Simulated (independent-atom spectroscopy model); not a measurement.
# LiPb: photoelectron survey

Material: LiPb, density 8.14 g/cm³ (from a cell in the Crystallography Open Database). Peak areas are calculated for a homogeneous solid (computed cross sections, dipole angular factors, TPP-2M paths, tabulated binding energies of the elements, no chemical shifts). The TPP-2M gap parameter is set to 0, which shortens the paths if the solid is an insulator. At this photon energy non-dipole terms are ignored and TPP-2M is extrapolated. Listed are full shells bound by more than 14 eV, with kinetic energy above 150 eV and area above 1 % of the strongest (a doublet is listed only if both partners pass the cuts on binding and kinetic energy, and then whole if its stronger partner passes 1 %); Auger lines and the 2s levels of N, O and F are left out, and shallow levels are bands in real solids.

Input settings:

```yaml
task: "xps"
elements: ["Li", "Pb"]
counts: [1, 1]
density: 8.14   # g/cm^3
photon_energy: 9251.7   # eV
source_analyser_angle: 60   # deg
valence_electrons: 5
tpp_gap_parameter: 0.0   # eV
```

Conditions: photon energy 9251.7 eV, 60° between source and analyser.

```
binding energy (eV)  assignment  relative intensity
               18.1    Pb 5d5/2                 2.6
               20.7    Pb 5d3/2                 2.1
               83.3    Pb 5p3/2                 6.2
              106.4    Pb 5p1/2                 3.7
              136.9    Pb 4f7/2                 2.4
              141.7    Pb 4f5/2                 2.0
              147.0       Pb 5s                 3.7
              412.2    Pb 4d5/2                21.1
              434.3    Pb 4d3/2                16.5
              643.5    Pb 4p3/2                31.3
              761.9    Pb 4p1/2                18.1
              891.8       Pb 4s                15.4
             2484.0    Pb 3d5/2                82.6
             2586.0    Pb 3d3/2                63.1
             3066.0    Pb 3p3/2               100.0
             3554.0    Pb 3p1/2                52.4
             3851.0       Pb 3s                37.9
```

No peak is listed for Li: its lines are not excited, lie outside the range or fall under the cut.
